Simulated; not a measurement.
Li:
```cif
data_Li9
_chemical_formula_sum 'Li9'
_space_group_name_H-M_alt 'R-3m :H'
_space_group_IT_number 166
_space_group_name_Hall '-R 3 2"'
_cell_length_a 2.99296
_cell_length_b 2.99296
_cell_length_c 21.98344
_cell_angle_alpha 90.000
_cell_angle_beta 90.000
_cell_angle_gamma 120.000
loop_
_atom_site_label
_atom_site_type_symbol
_atom_site_symmetry_multiplicity
_atom_site_Wyckoff_symbol
_atom_site_fract_x
_atom_site_fract_y
_atom_site_fract_z
_atom_site_occupancy
Li1 Li 6 c 0.00000 0.00000 0.22224 1
Li2 Li 3 a 0.00000 0.00000 0.00000 1
```
(The calculation used a cell of 3 atoms; values per cell refer to that cell.)

Relaxed with LDA.

Question: Decompose the optical modes at the zone centre into irreducible representations, and say which are infrared and Raman allowed.

Answer: Point group -3m: Γ_opt = A1g + A2u + Eg + Eu. Infrared: A2u, Eu. Raman: A1g, Eg.

Question: Assign frequencies (DFPT, DFT-LDA with PAW potentials).

Answer: Eu 109, Eg 109, A1g 289, A2u 290 cm⁻¹.

The first step of the workflow began from a Materials Project structure, measured or hypothetical; the Crystallography Open Database files this formula in space group No. 166, but the cells were not matched. It is not the phase usual at ambient conditions (space group No. 229). The cell was relaxed with LDA under the symmetry of its start; of distortions, only those at the zone centre were tested. As this level gives no gap, phonon frequencies hold no LO–TO term and depend on the k-mesh and smearing (Fermi–Dirac, 0.1 eV here).

Potentials: the later of the program's two PAW sets.
